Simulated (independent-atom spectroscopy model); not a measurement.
## Simulated characterisation of BaMgH₄

Density 3.359 g/cm³ (from a DFT-relaxed cell); formula mass 166 g/mol; mass fractions Ba 82.9 %, Mg 14.7 %, H 2.4 %.

**Photon attenuation.** Calculated by the mixture rule from the Elam, Ravel and Sieber tables (narrow beam).

```tsv
hν (keV)	μ/ρ (cm²/g)	half-value layer (mm)	photo (%)	coherent (%)	incoherent (%)
1.7	3228	0.000639	99.8	0.2	0.0
3.74	468.6	0.00440	98.9	1.1	0.0
4.24	340.6	0.00606	98.6	1.4	0.0
5	223.3	0.00924	98.0	1.9	0.0
8.048	278.0	0.00742	98.9	1.1	0.0
20	24.76	0.0833	94.9	4.7	0.4
30	8.354	0.247	90.7	8.0	1.3
50	11.49	0.180	96.3	2.7	1.0
122.1	1.113	1.85	83.7	6.1	10.2
661.7	0.07930	26.0	12.5	3.6	83.9
```

**Electron-excited X-ray lines.** Line intensities are computed for a thin foil, without absorption or detector efficiency. Only a fixed set of main lines is modelled (Kα, Kβ; from Sc Lℓ, Lη, Lα, Lβ1-4,6,15, Lγ1-3; from Gd Mα and Mβ, which are rough), and Siegbahn partners within 80 eV are merged at their weighted mean. Lines under 0.5 % are left out.

Conditions: 80 keV beam, spectrum up to 20 keV.

| energy (keV) | assignment | relative intensity |
| --- | --- | --- |
| 1.254 | Mg Kα1,2 | 93.4 |
| 3.954 | Ba Lℓ | 3.9 |
| 4.331 | Ba Lη | 1.2 |
| 4.465 | Ba Lα1,2 | 100.0 |
| 4.827 | Ba Lβ1 | 44.1 |
| 4.897 | Ba Lβ3,4 | 17.3 |
| 4.994 | Ba Lβ6 | 0.87 |
| 5.157 | Ba Lβ2,15 | 15.8 |
| 5.531 | Ba Lγ1 | 7.1 |
| 5.804 | Ba Lγ2,3 | 4.0 |

**X-ray fluorescence.** Simulated primary fluorescence of a thick homogeneous sample (Sherman equation, xraylib cascade cross sections); no secondary enhancement or detector response. Only a fixed set of main lines is modelled (Kα, Kβ; from Sc Lℓ, Lη, Lα, Lβ1-4,6,15, Lγ1-3; from Gd Mα and Mβ, which are rough), and Siegbahn partners within 80 eV are merged at their weighted mean. Lines under 1 keV or 0.3 % are left out.

Conditions: 17.479 keV photons, incidence 45°, take-off 45° from the surface.

```csv
energy (keV),assignment,relative intensity,depth (μm)
3.954,Ba Lℓ,2.9,4.8
4.331,Ba Lη,1.5,5.9
4.465,"Ba Lα1,2",100.0,6.3
4.827,Ba Lβ1,70.0,7.5
4.897,"Ba Lβ3,4",42.2,7.8
4.994,Ba Lβ6,1.1,8.1
5.157,"Ba Lβ2,15",21.8,8.7
5.531,Ba Lγ1,6.4,4.2
5.804,"Ba Lγ2,3",4.4,3.6
```

The depth is the 1/e sampling depth of each line in this geometry.
